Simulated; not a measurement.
Given:

BiTeI:
```xyz
3
Lattice="4.3007 0.0000 0.0000 -2.1503 3.7245 0.0000 0.0000 0.0000 6.6771" Properties=species:S:1:pos:R:3 pbc="T T T"
Bi     0.0000     0.0000     6.1486
Te     2.1503     1.2415     4.4510
I      0.0000     2.4830     1.5482
```

This is the LDA-relaxed structure.

### Question
All from plane-wave PAW LDA, unless another level is named. Give the gap with spin–orbit coupling.

### Answer
about 0.35 eV on the mesh and path. This is an upper bound: Rashba splitting moves the band edges slightly off high-symmetry points, and the coarse sampling can miss them.

### Question
What about the band gap?

### Answer
1.01 eV (smallest direct gap 1.02 eV).

### Question
Predict the electron effective mass.

### Answer
0.29, 0.29, 0.45 mₑ (principal values).

### Question
Give the hole effective mass.

### Answer
0.34 and 0.43 mₑ along two principal axes; along the third the band is nearly flat, so that mass is very heavy (of order 10 mₑ) and poorly determined.

### Question
Predict the conduction-band minimum.

### Answer
at A without spin–orbit coupling, which would shift it slightly off A.

Space group P3m1. The workflow started from a Materials Project entry (that database holds measured and hypothetical structures alike); the Crystallography Open Database files this formula in space group No. 156, but the cells were not matched. Its standing as an ambient phase is unchecked. The LDA relaxation kept the symmetry of its start; whether a distortion lowers the energy is not shown. A crystal of weakly bound layers computed without a dispersion correction: the cell and the soft elastic constants depend strongly on that. Spin–orbit coupling is left out wherever it is not named.

Potentials: the later of the program's two PAW sets.
